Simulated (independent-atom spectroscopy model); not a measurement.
Model calculation of the specular X-ray reflectivity by Parratt recursion with Névot-Croce roughness and Henke factors; no beam divergence or background; θ is the grazing angle of incidence, not 2θ. Photon energy 10000 eV (λ = 1.2398 Å).

Task: A film of HfN lies on SiC (density 3.21 g/cm³, roughness 0.85 nm). What thickness, density and surface roughness give this curve?

(θ (°), log₁₀ R): (0.100, -0.04), (0.150, -0.06), (0.200, -0.10), (0.250, -0.18), (0.300, -0.28), (0.350, -0.44), (0.400, -0.67), (0.450, -0.99), (0.500, -1.43), (0.550, -2.05), (0.600, -2.89), (0.650, -2.97), (0.700, -2.68), (0.750, -2.61), (0.800, -2.70), (0.850, -2.88), (0.900, -3.17), (0.950, -3.59), (1.000, -4.20), (1.050, -5.16), (1.100, -4.90), (1.150, -4.54), (1.200, -4.45), (1.250, -4.50), (1.300, -4.67), (1.350, -4.93), (1.400, -5.30), (1.450, -5.83), (1.500, -6.72), (1.550, -7.66), (1.600, -6.73), (1.650, -6.51), (1.700, -6.51), (1.750, -6.64), (1.800, -6.87), (1.850, -7.19), (1.900, -7.64), (1.950, -8.28)

Result: The curve was made with thickness 7.16 nm, density 13.14 g/cm³ and roughness 0.9 nm. In a fit the fringe spacing fixes the thickness, the fringe contrast, and the critical angle where the film's is the higher one, the density, and the decay at high angle the roughness. Three successive clear minima on this grid, from 0.65° to 1.55°, give λ/(2Δsin θ) ≈ 7.9 nm without a refraction correction.
